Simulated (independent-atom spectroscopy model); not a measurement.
## MgV₂P₂O₁₀: calculated X-ray and electron spectroscopy data

Density 3.269 g/cm³ (from a DFT-relaxed cell); formula mass 348 g/mol; mass fractions Mg 7.0 %, V 29.3 %, P 17.8 %, O 46.0 %.

**Photoelectron survey.** Simulated without chemical shifts from Dirac-Slater cross sections, dipole angular factors and TPP-2M paths; analyser transmission is flat. The TPP-2M gap parameter is set to 0, which shortens the paths if the solid is an insulator. The tabulated P 2p energy lies about 5 eV above that of elemental phosphorus, near the values of phosphates. Listed are full shells bound by more than 14 eV, with kinetic energy above 150 eV and area above 1 % of the strongest (a doublet is listed only if both partners pass the cuts on binding and kinetic energy, and then whole if its stronger partner passes 1 %); Auger lines and the 2s levels of N, O and F are left out, and shallow levels are bands in real solids.

Conditions: photon energy 1486.7 eV, 60° between source and analyser.

| binding energy (eV) | assignment | relative intensity |
| --- | --- | --- |
| 16.2 | P 3s | 1.1 |
| 37.2 | V 3p | 9.0 |
| 49.3 | Mg 2p | 1.5 |
| 66.3 | V 3s | 5.0 |
| 88.6 | Mg 2s | 2.7 |
| 135.3 | P 2p3/2 | 6.7 |
| 136.2 | P 2p1/2 | 3.4 |
| 189.3 | P 2s | 10.3 |
| 512.1 | V 2p3/2 | 41.9 |
| 519.8 | V 2p1/2 | 21.5 |
| 532.0 | O 1s | 100.0 |
| 626.7 | V 2s | 22.9 |
| 1303.0 | Mg 1s | 13.3 |

**X-ray optical constants.** Computed refractive index n = 1 − δ + iβ (Henke tables, independent atoms, no near-edge structure). The attenuation length counts photoabsorption alone, and no critical angle is given where β exceeds 0.3 δ.

```tsv
hν (eV)	δ	β	attenuation length (μm)	critical angle (°)
91.84	4.106e-02	2.112e-02	0.0509	–
392.4	3.032e-03	5.792e-04	0.434	4.46
494	1.549e-03	2.693e-04	0.742	3.19
676.8	1.227e-03	5.473e-04	0.266	–
929.7	7.344e-04	1.838e-04	0.577	2.20
1090	5.424e-04	1.042e-04	0.869	1.89
2540	1.014e-04	9.178e-06	4.23	0.816
6930.3	1.370e-05	6.058e-07	23.5	0.300
8047.8	1.020e-05	3.478e-07	35.3	0.259
```

The total electron density is 0.950 per Å³.
